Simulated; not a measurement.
## Structure search for NdBrO

Theory: DFT PBE, scalar-relativistic, plane waves, PAW, and for the lanthanide a 4f-in-core norm-conserving potential. Settings: cutoff 660 eV, Γ-centred meshes spaced at most about 0.3 Å⁻¹ (2π included), Gaussian smearing. No spin polarisation.

Formation energies are uncorrected and refer to the elements' standard structures at the same level (O₂ as a molecule). The references include crystalline Br.

All energies are static (0 K, no zero-point motion). Only the structures computed here compete, so a lower one can exist. Weakly bound directions are ill-defined at this level, which has no dispersion term (P4/nmm, Pmmn), and this can change margins and order among such cells. Kohn–Sham gaps at this level usually fall short of measured ones. The reference form of Br is held partly by dispersion forces, which this level lacks.

Invented guesses and database cells were relaxed alike, and ends that match in structure were merged. ΔE counts from the first row. Coordination counts Br or O atoms around Nd (for each partner element, those within 1.25 times its shortest distance or 1.15 times the sum of covalent radii, where it is the nearest in units of that sum or under 1.3; a plus sign parts groups by distance over the sum of covalent radii). The ends were matched against large subsets of the Crystallography Open Database and the Materials Project, so a missing match doesn't prove that a structure is unreported.

```
#                reached from  type and space group  atoms  Å³/atom  coordination  ΔE (meV/atom)  gap on mesh (eV)  in databases
1  a cell as deposited in COD      P4/nmm (No. 129)      6     24.6      Nd 4+4+1              0              4.64           COD
2            ZrIN type (Pmmn)         Pmmn (No. 59)      6     29.7          Nd 6             90              4.29      no match
3         CoAsS type (Pmn2_1)       Pmn2_1 (No. 31)      6     24.1          Nd 7            146              4.35      no match
```

The lowest: Space group P4/nmm (No. 129), tetragonal, a = 4.001 Å, c = 9.209 Å. Around Nd lie 4 O at 2.34 Å, 4 Br at 3.28 Å, 4 Nd at 3.72 Å, 4 Nd at 4.00 Å and 1 Br at 4.08 Å; around Br lie 4 Nd at 3.28 Å and 4 O at 3.50 Å; around O lie 4 Nd at 2.34 Å, 4 O at 2.83 Å and 4 Br at 3.50 Å. Its energy over the elements is −2.858 eV/atom. It is a structure that the Crystallography Open Database (COD) lists.

```
Nd Br O
1.0
     4.00052    0.00000    0.00000
     0.00000    4.00052    0.00000
     0.00000    0.00000    9.20925
Nd Br O
2 2 2
Direct
  0.00000 0.50000 0.86910
  0.50000 0.00000 0.13090
  0.50000 0.00000 0.68813
  0.00000 0.50000 0.31187
  0.00000 0.00000 0.00000
  0.50000 0.50000 0.00000
```

The second: Space group Pmmn (No. 59), orthorhombic, a = 4.046 Å, b = 4.307 Å, c = 10.232 Å. Around Nd lie 4 O at 2.34–2.42 Å and 2 Br at 2.95 Å; Br has 2 Nd at 2.95 Å; O is surrounded by 4 Nd at 2.34–2.42 Å. Counting Br or O atoms around Nd, the first has Nd 4+4+1 and the second has Nd 6. Cells relaxed within their symmetry can be saddle points. Some structure types and database cells were kept out of the candidates from the start, so a known form may be missing.

The lanthanide is trivalent by construction, without f bands, f moments or other valences. The reference runs of the other elements, and any phases without the lanthanide, used 420 eV, which shifts energies against them by under 10 meV/atom. The lanthanide's reference is the lowest of its hcp, dhcp and fcc cells.
